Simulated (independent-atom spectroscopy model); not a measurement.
Model calculation of the refractive index n = 1 − δ + i β from Henke atomic scattering factors, independent atoms; the tables cover 30 eV to 30 keV.

The intended calculation: RbMo₃S₃, density 4.921 g/cm³, photon energy 5414.7 eV.

Q: This was typed. What does the program do?

```yaml
formula: Rb3Mo3S
density: 4.921   # g/cm3
photon_energy: 5414.7   # eV
```

A: It runs and returns δ = 3.073e-05, β = 3.262e-06. The atom counts were typed in reverse order, Rb₃Mo₃S for RbMo₃S₃. The sound input gives δ = 3.157e-05 and β = 3.389e-06.
